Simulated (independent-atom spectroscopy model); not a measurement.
Simulated for a thin foil from relativistic binary-encounter-Bethe cross sections with tabulated yields, Coster-Kronig feeding and branching; no absorption or detector response. Only a fixed set of main lines is modelled (Kα, Kβ; from Sc Lℓ, Lη, Lα, Lβ1-4,6,15, Lγ1-3; from Gd Mα and Mβ, which are rough), and Siegbahn partners within 80 eV are merged at their weighted mean. Lines under 0.5 % are left out. Conditions: 60 keV beam, spectrum up to 10 keV.

Q: Which composition gives this spectrum?

| energy (keV) | relative intensity |
| --- | --- |
| 1.740 | 51.6 |
| 1.836 | 1.4 |
| 2.377 | 3.7 |
| 2.519 | 1.1 |
| 2.696 | 100.0 |
| 2.834 | 36.2 |
| 2.906 | 8.3 |
| 2.923 | 0.69 |
| 3.001 | 6.7 |
| 3.144 | 2.5 |
| 3.364 | 1.4 |

In this model the signal per atom, relative to the largest, is 0.859 for the peak at 1.740, 1.00 for the peak at 2.696.

A. SiRh
B. Si₄Rh₃
C. Si₃Rh₅
D. Si₅Rh₄

A: C. Assignments: 1.740 Si Kα1,2, 1.836 Si Kβ1,3, 2.377 Rh Lℓ, 2.519 Rh Lη, 2.696 Rh Lα1,2, 2.834 Rh Lβ1, 2.906 Rh Lβ3,4, 2.923 Rh Lβ6, 3.001 Rh Lβ2,15, 3.144 Rh Lγ1, 3.364 Rh Lγ2,3. Intensity over signal per atom gives Si 51.6/0.859 ≈ 60, Rh 100.0/1.00 ≈ 100, in the ratio 3 : 5.
